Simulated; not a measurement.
Ag:
```yaml
crystal:
  lattice:
    - [2.74680, 0.00000, 0.00000]
    - [-1.37340, 2.37880, 0.00000]
    - [0.00000, 0.00000, 26.00000]
  atoms:
    - { symbol: Ag, position: [0.00000, 0.00000, 0.50000] }
```
The layer is periodic in x and y and isolated along z.

Relaxed with r²SCAN+D4.

Question: All from plane-wave PAW r²SCAN+D4, unless another level is named. Give the electronic character.

Answer: metallic.

Question: Next, the gap with spin–orbit coupling?

Answer: none.

Question: Give the work function.

Answer: 4.57 eV.

Space group P6/mmm (flat triangular-type). The layer was typed in or built on a layer type; whether it exists free-standing was not checked. It is flat by the symmetry kept. The r²SCAN+D4 relaxation kept the symmetry of its start; its stability against distortions is not shown here. No spin polarisation was allowed. The pairwise dispersion correction was not fitted to metals. Spin–orbit coupling is left out wherever it is not named.

Potentials: the later of the program's two PAW sets.
